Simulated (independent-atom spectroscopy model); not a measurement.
Microprobe k-ratios of Ca₄CrN₄

Material: Ca₄CrN₄, density 3.229 g/cm³ (from a DFT-relaxed cell). Simulated microprobe data: single-scattering Monte Carlo (8000 tracks, Dirac elastic cross sections, Joy-Luo stopping), k-ratios against notional pure-element standards, absorption on the way out, no fluorescence or Coster-Kronig feeding. H to Be give no line. Absorption of lines under 1 keV comes from tables that are poor there, so their k-ratios are uncertain by tens of per cent; lines near an edge of the matrix are ill-defined too.

Beam 15 keV at normal incidence, take-off angle 40°.

| line | mass share (%) | k-ratio | k / mass fraction | escaping fraction | mean depth (nm) |
| --- | --- | --- | --- | --- | --- |
| Ca Kα | 59.7 | 0.586 | 0.98 | 0.96 | 480 |
| Cr Kα | 19.4 | 0.165 | 0.85 | 0.94 | 420 |
| N Kα | 20.9 | 0.0259 | 0.12 | 0.06 | 590 |

Run: 0.88 s of CPU time on 1 thread of Intel(R) Xeon(R) Processor @ 2.60GHz (shared host), peak memory 0.87 GiB. The time includes the standards where they had not yet been cached.
